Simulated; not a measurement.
Crystals of one structure type (cubic perovskite) and one family of elements, relaxed and computed with an electronic-structure code at the r²SCAN level (PAW).

```json
[
 {"crystal": "SrTiO3", "V (Å³/atom)": "11.93", "gap (eV)": "2.26"},
 {"crystal": "BaTiO3", "V (Å³/atom)": "12.74", "gap (eV)": "2.17"},
 {"crystal": "BaHfO3", "V (Å³/atom)": "14.58", "gap (eV)": "4.19"},
 {"crystal": "BaZrO3", "V (Å³/atom)": "14.87", "gap (eV)": "?"}
]
```

Problem. Fit a straight line to E_g against V and predict the withheld value.

Solution. Least squares on the 3 shown rows: E_g = 0.792 × V + (-7.489), with a scatter of 0.31. For BaZrO3 this gives 4.29. The run itself gave 3.73, outside the scatter. That doesn't make BaZrO3 a special case: three points hardly fix a line, BaZrO3 lies beyond their range of volumes, and the gap depends strongly on the d levels of the B-site metal (Ti, Zr or Hf), which volume alone doesn't capture.

Not the usual ambient phase: BaTiO3, cubic perovskite. All cells were relaxed under the symmetry of their starts (and spin orders); stability against distortions was not tested throughout. Rows with no word on spin ran without spin polarisation. Spin–orbit coupling is left out wherever it is not named.

Potentials: the later of the program's two PAW sets.
